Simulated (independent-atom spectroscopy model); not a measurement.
Simulated microprobe data: single-scattering Monte Carlo (8000 tracks, Dirac elastic cross sections, Joy-Luo stopping), k-ratios against notional pure-element standards, absorption on the way out, no fluorescence or Coster-Kronig feeding. H to Be give no line.

Question: At 15 keV and take-off angle 40° a compound of density 6.895 g/cm³ gives the k-ratios Gd Lα 0.506, Si Kα 0.132, Ni Kα 0.234. It holds only these elements. What is its simplest formula?

Answer: The composition follows by iterating the matrix correction: GdSi₂Ni, with mass fractions Gd 57.8 %, Si 20.6 %, Ni 21.6 %. The matrix corrections, mass fraction over k-ratio, are Gd 1.14, Si 1.56, Ni 0.92; the escaping fractions of the generated X-rays are Gd 0.96, Si 0.48, Ni 0.96.

Run: 0.73 s of CPU time on 1 thread of Intel(R) Xeon(R) Processor @ 2.60GHz (shared host), peak memory 0.87 GiB. The time includes the standards where they had not yet been cached.
